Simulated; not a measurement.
Consider the following.

SnSe (rock salt)

```
CELL_PARAMETERS angstrom
      4.20738     2.42913     6.86912
     -2.10369     1.21457     3.43456
      0.00000    -2.42913     3.43456
ATOMIC_POSITIONS crystal
  Sn 0.25000 0.50000 0.50000
  Sn 0.75000 0.50000 0.50000
  Se 0.00000 0.00000 0.00000
  Se 0.50000 0.00000 0.00000
```

A phonon eigenvector at L = (0.5, 0.0, 0.0) is frozen into this cell: atom i moves by Q times the vector below, so Q is the largest atomic displacement, in Å. The cell is held. It is one choice among 2 degenerate patterns. (q is in reciprocal vectors of the primitive cell; the cell shown is doubled to hold the pattern.)

```csv
atom,x,y,z
Sn1,0.251,0.230,-0.940
Sn2,-0.251,-0.230,0.940
```

Atoms not listed stay in place.

Method: PBEsol (plane waves to 420 eV, PAW, scalar-relativistic). k mesh 5×10×10 (Γ-centred), Fermi-Dirac smearing 0.05 eV. The energy includes the smearing's −TS. SnSe was relaxed with its symmetry unable to fall. The relaxation of SnSe began in P3_121 and ended in this group. This is one of several known forms of SnSe; the measured ambient cells at hand have space group No. 62. The zero of ΔE is the undisplaced structure.

The scan covers Q from -0.180 to 0.180 Å in 13 points.

Question: Is this a single well or a double well?

Answer: A single well with its minimum at or next to zero displacement.

Question: What is the energy change at Q = 0.180 Å?

Answer: 80.5 meV/cell.

(A displaced cell: forces are minus the slopes of the energy, force constants its curvatures, and phonons follow from these.)
